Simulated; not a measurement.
In DFT-r²SCAN with PAW potentials, CuI in the wurtzite structure (P6_3mc) relaxes to a = 4.245 Å, c = 7.003 Å. Cu has 4 nearest neighbours from 2.60 Å (tetrahedral); I has 4 nearest neighbours from 2.60 Å (tetrahedral). Its formation energy from the elements is -0.19 eV/atom, with no fitted shifts.

It is gapped at this level: 1.72 eV (direct). The valence maximum lies at Γ and the conduction minimum at Γ. Gap from r²SCAN with spin–orbit coupling: 1.57 eV. The electron mass is 0.16, 0.19, 0.19 mₑ (principal values).

An equation-of-state fit gives a bulk modulus of 43.4 GPa. Bader charges are Cu +0.38, I -0.38 e.

The first step of the workflow began from a Materials Project structure, measured or hypothetical; the Crystallography Open Database files this formula in space group No. 186, but the cells were not matched. It is not the phase usual at ambient conditions (space group No. 216). Symmetry was held in the r²SCAN relaxation; whether a distortion lowers the energy is not shown. No spin polarisation was allowed. The references are the lowest solids computed at this level, not always the standard phases. Scalar-relativistic: spin–orbit coupling is off unless named, which matters more the heavier the elements.

Potentials: the later of the program's two PAW sets.
